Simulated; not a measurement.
# K₂GaAuBr₆: what symmetry allows forces and stress to be

```yaml
crystal:
  lattice:
    - [0.00000, 5.25706, 5.25706]
    - [5.25706, 0.00000, 5.25706]
    - [5.25706, 5.25706, 0.00000]
  atoms:
    - { symbol: K, position: [0.75000, 0.75000, 0.75000] }
    - { symbol: K, position: [0.25000, 0.25000, 0.25000] }
    - { symbol: Ga, position: [0.00000, 0.00000, 0.00000] }
    - { symbol: Au, position: [0.50000, 0.50000, 0.50000] }
    - { symbol: Br, position: [0.75021, 0.24979, 0.24979] }
    - { symbol: Br, position: [0.24979, 0.24979, 0.75021] }
    - { symbol: Br, position: [0.24979, 0.75021, 0.75021] }
    - { symbol: Br, position: [0.24979, 0.75021, 0.24979] }
    - { symbol: Br, position: [0.75021, 0.24979, 0.75021] }
    - { symbol: Br, position: [0.75021, 0.75021, 0.24979] }
```

All numbers below come from an electronic-structure code, DFT PBE, scalar-relativistic, plane waves, PAW.

Settings: cutoff 420 eV, Γ-centred mesh 6×6×6 on the computed 10-atom cell, Gaussian smearing of 0.10 eV; no spin polarisation.

This distorted cell has space group Fm-3m, with 48 operations.

Q: Without a calculation: in which directions can each atom feel a force?

A: A force must be left unchanged by every operation that keeps its atom in place, so it lies in the space that those operations leave fixed. Atoms that the group maps onto each other feel forces of one size.
```csv
atom,site symmetry,operations at the site,equivalent to atom,allowed force (Cartesian)
K1,-43m,24,1,none
K2,-43m,24,1,none
Ga3,m-3m,48,3,none
Au4,m-3m,48,4,none
Br5,4m.m,8,5,"along (1.00, 0.00, 0.00)"
Br6,4m.m,8,5,"along (0.00, 0.00, 1.00)"
Br7,4m.m,8,5,"along (1.00, 0.00, 0.00)"
Br8,4m.m,8,5,"along (0.00, 1.00, 0.00)"
Br9,4m.m,8,5,"along (0.00, 1.00, 0.00)"
Br10,4m.m,8,5,"along (0.00, 0.00, 1.00)"
```

That leaves 1 independent force component of 30. A relaxation in this cell that keeps the symmetry moves the atoms in these directions alone.

Q: And the stress tensor?

A: It must be invariant under the point group, which leaves 1 independent component: yz, xz, xy vanish; xx = yy, xx = zz, yy = zz.

Q: Do the computed values obey this?

A: Yes. Forces (eV/Å):
```
K1   0.000  0.000  0.000
K2   0.000  0.000  0.000
Ga3  0.000  0.000  0.000
Au4  0.000  0.000  0.000
Br5 -0.617  0.000  0.000
Br6  0.000  0.000 -0.617
Br7  0.617  0.000  0.000
Br8  0.000 -0.617  0.000
Br9  0.000  0.617  0.000
Br10 0.000  0.000  0.617
```

Stress (GPa, compression positive, xx yy zz yz xz xy): 2.96 2.96 2.96 0.00 0.00 0.00. The program imposes the same operations on density, forces and stress, so this confirms the analysis and is no independent test of the calculation.

Spin–orbit coupling is left out, which can shift energies with elements as heavy as these.

Time and hardware: the PBE single point behind this (10 atoms in its input) took 19 s on 2 threads (processor not recorded). The command was `dft run input.yaml --threads 2 --pin off --max-ram 2662MiB --backend cpu --events-out ev --progress --plain --runs-dir out`. The program was a development build.
